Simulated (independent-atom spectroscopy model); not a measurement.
## X-ray reflectivity of C / Ru / TiN / Al₂O₃

Model calculation of the specular X-ray reflectivity by Parratt recursion with Névot-Croce roughness and Henke factors; no beam divergence or background; θ is the grazing angle of incidence, not 2θ. Photon energy 8047.8 eV; layers from the top.

| layer | density (g/cm³) | thickness (nm) | roughness of its top (nm) |
| --- | --- | --- | --- |
| C | 1.89 | 6.77 | 0.86 |
| Ru | 12.02 | 6.58 | 0.14 |
| TiN | 4.65 | 5.03 | 0.17 |
| Al₂O₃ | 3.95 | substrate | 0.15 |

(θ (°), log₁₀ R): (0.100, 0.00), (0.150, -0.01), (0.200, -0.01), (0.250, -0.02), (0.300, -0.06), (0.350, -0.13), (0.400, -0.25), (0.450, -0.40), (0.500, -0.56), (0.550, -0.75), (0.600, -0.96), (0.650, -1.24), (0.700, -1.62), (0.750, -2.14), (0.800, -2.85), (0.850, -2.91), (0.900, -2.55), (0.950, -2.37), (1.000, -2.30), (1.050, -2.30), (1.100, -2.34), (1.150, -2.43), (1.200, -2.58), (1.250, -2.80), (1.300, -3.11), (1.350, -3.50), (1.400, -3.94), (1.450, -3.97), (1.500, -3.69), (1.550, -3.46), (1.600, -3.31), (1.650, -3.22), (1.700, -3.19), (1.750, -3.21), (1.800, -3.29), (1.850, -3.43), (1.900, -3.64), (1.950, -3.96), (2.000, -4.43), (2.050, -4.89)

The reflectivity stays below one half from 0.45° on. Away from its ends the grid shows 2 minima deeper than 0.02 in log₁₀ R, and log₁₀ R is -4.9 at 2.05°.
